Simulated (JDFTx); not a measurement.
System: Co(110) (Fm-3m bulk; lattice of mp-102, not re-optimised at this level), (1×1) cell of 5 atoms in 5 planes, area 8.73 Å² a face, 4.7 Å between the outermost planes in a cell 24.0 Å high; k mesh 8×10×1, Fermi width 0.004 Ha, spin-polarised from a ferromagnetic start. This isn't the element's usual form at ambient conditions.

Adsorbate: O on both faces at 1.00 monolayer, started bridge and relaxed in vacuum, keeping the symmetry of the start.

Level of theory: PBE, GBRV ultrasoft potentials, plane waves to 20/100 Ha; code: JDFTx (a modified build). The adsorption energy per O is [E(slab + 2 O) − E(slab)]/2 − (E(H2O) − E(H2)), with the gas molecules relaxed at the same level and slab energies taken as (E + F)/2, the usual estimate of zero smearing. In reaction energies these potentials put H₂ about 0.03 eV too high against large-basis PBE. These are electronic energies without vibrational corrections. Both faces are alike, and the cell allows no reconstruction beyond its size.

Q: Predict the adsorption energy and the geometry, and the change of the work function.

A: 0.71 eV. O sits 0.43 Å above the highest substrate atom, bound to 1 Co at 1.84 Å. The work function goes from 4.43 to 5.19 eV. In CANDLE, water, 1 M NaF, at zero charge, the adsorption energy is 0.69 eV and the potential of zero charge moves from -0.36 to 0.49 V vs SHE (4.44 V convention).
